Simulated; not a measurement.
# Calculated with an electronic-structure code: LaGa$_{3}$Cu, settings compared

Launch command:

```bash
dft run input.yaml --threads 1 --pin off --max-ram 2560MiB --backend cpu --events-out ev --progress --plain --runs-dir out
```

input.yaml:

```yaml
crystal:
  lattice:
    - [0.019215, 4.416422, 0.001466]
    - [4.42201, 0.019215, -0.015573]
    - [2.239604, 2.216031, -5.412031]
  atoms:
    - { symbol: La, position: [0.087749, 0.134276, 0.727626] }
    - { symbol: Cu, position: [0.564678, 0.513831, 0.995223] }
    - { symbol: Ga, position: [0.890607, 0.370366, 0.220607] }
    - { symbol: Ga, position: [0.433556, 0.870417, 0.213346] }
    - { symbol: Ga, position: [0.757218, 0.752572, 0.520633] }
kpoints:
  mp_grid: { grid: [5, 5, 4], shift: [0.0, 0.0, 0.0] }
magnetization:
  spin_polarized: false
scf:
  occupations: { method: gaussian, width: 0.074 }
hamiltonian:
  pseudopotentials: { kind: paw }
  xc: pbe
basis:
  ecutwfc: 420
output:
  forces: true
  stress: true
  eigenvalues: true
```

Origin of the cell: a strained cell with displaced atoms, so it need not be a known compound.

Output of this run (shortened):

```
Pseudopotentials: kind: paw
Pseudopotential: La, paw, valence charge 11, recommended cutoff 420 eV (normal), La.paw
Pseudopotential: Cu, paw, valence charge 19, recommended cutoff 420 eV (normal), Cu.paw
Pseudopotential: Ga, paw, valence charge 13, recommended cutoff 420 eV (normal), Ga.paw
Functional definition: PBE
  exchange = pbe_x(kappa = kappa, mu = beta*pi^2/3)
  correlation = pbe_c(beta = beta)
Crystal: 5 atoms, lattice volume = 105.553 Å³
Basis set: ecut = 420 eV, 2097 PW (Γ), exchange–correlation on 60×60×90 points (8 copies of the dense FFT grid, shifted against one another)
Bands: 42, of which v1, the nominal top of the filled ones, is band 35 counted from 1 (34 counted from 0)
Symmetry: 1 space group operations
Space group: P1 (ITA 1), of the structure as read, at distance tolerance 4.7e-5 Å
[… 7 lines left out …]
Initial density: superposition of atomic densities (neutral atoms: chi_scale 0, normalization atom), corrected by the library's trained network
Functional: x = pbe(κ = 0.804, μ = 0.219515), c = pbe(β = 0.066725)
SCF iter   1: F=—  HF=-24226.572507 eV  Δρ=1.73e-3  dr2=5.59e-3
SCF iter   2: F=—  HF=-24226.572496 eV  Δρ=1.11e-3  dr2=2.68e-3
SCF iter   3: F=—  HF=-24226.572134 eV  Δρ=3.58e-4  dr2=1.82e-4
SCF iter   4: F=—  HF=-24226.572148 eV  Δρ=7.01e-4  dr2=3.25e-4
SCF iter   5: F=—  HF=-24226.572094 eV  Δρ=1.93e-4  dr2=3.72e-5
SCF iter   6: F=—  HF=-24226.572093 eV  Δρ=8.43e-5  dr2=6.79e-6
SCF iter   7: F=—  HF=-24226.572091 eV  Δρ=2.34e-5  dr2=8.34e-7
SCF iter   8: F=—  HF=-24226.572091 eV  Δρ=1.50e-5  dr2=2.12e-7
SCF iter   9: F=-24226.572091 eV  HF=-24226.572091 eV  Δρ=2.39e-6  dr2=5.63e-9
SCF 1 converged in 9 iterations: F = -24226.572091 eV  dr2 = 5.63e-9
SCF converged after 9 iterations
Free energy (F): -24226.572091 eV
Harris-Foulkes:  -24226.572091 eV  (|F-HF|=9.19e-9)
Internal energy: -24226.567970 eV  (E = F + TS)
E sigma→0 (E₀):  -24226.570031 eV
Entropy (-TS):   -0.004120 eV (-0.824 meV/atom)
Fermi energy:    10.739510 eV
--- Per-component energies (eV) ---
  E_band       = -587.891721
  E_kinetic    = 835.559007
  E_local      = -11886.572937  (includes V_loc(G=0)·N_el)
  E_nonlocal   = 1751.475907
  E_hartree    = 5442.293502
  E_xc         = -436.304238
  E_vxc        = -436.995118  (∫ρ·V_xc dr)
  E_paw        = -13038.043548  (= ΣΔE_a)
  E_vpaw       = -1735.951076  (= ΣTr[D̂ρ^β])
  E_aug_tail   = -0.000072  (compensation charges beyond the density's cutoff)
  E_ewald      = -6894.975589
  E_smearing   = -0.004120  (= −TS)
  Σ components = -24226.572091   (vs F -24226.572091, Δ=0.00e0)
--- Forces (eV/Å), atoms counted from 1 ---
  atom   1  La     0.067208     1.077830     0.187570
  atom   2  Cu    -0.566312    -1.360577     0.746624
  atom   3  Ga     0.252774     1.171763    -0.330517
  atom   4  Ga     0.593270    -0.656143    -0.343276
  atom   5  Ga    -0.346945    -0.232882    -0.260401
  max |Σ_I F_I| component: 8.22e-6 eV/Å
--- Stress (GPa, compression-positive) ---
       -2.055334      -0.235094      -0.211229
       -0.235094      -1.517852      -1.901937
       -0.211229      -1.901937      -3.083499
  P = ⅓ Tr σ = -2.2189 GPa (-22.189 kbar)
```

The same input was run again with these changes:

1. `kpoints.mp_grid.grid` [5, 5, 4] → [6, 6, 5]
2. `basis.ecutrho_ratio` default → 12; `hamiltonian.hubbard` default → { sites: [{ species: La, l: f, u_eff: 3.0 }], double_counting: amf }
3. `basis.ecutwfc` 420 → "300 eV"

| run | end | SCF iterations | P (GPa) | max force component (eV/Å) | moment (μB) | ΔE(σ→0) (meV/atom) |
| --- | --- | --- | --- | --- | --- | --- |
| base | converged | 9 | -2.22 | 1.361 | – | 0 |
| 1 | converged | 9 | -2.10 | 1.362 | – | 6.22 |
| 2 | converged | 17 | -2.22 | 1.360 | – | – |
| 3 | converged | 9 | -1.96 | 1.335 | – | 132.23 |

Energies are compared only where functional, datasets, charge and starting cell are the same.

Not properties of the system: run 3 (too coarse or loose: `basis.ecutwfc` = "300 eV").

Caveats of the base run: no moments, though an odd count or open d shells may carry them; no spin-orbit coupling, though heavy elements are present; the k mesh is coarse if the cell is a metal.

Run 3: the cutoff lies below the datasets' advice.

The base run ran for 47 s on 1 thread of Arm Neoverse N1, on a shared host, peak memory 0.52 GiB, from the program's own first density.
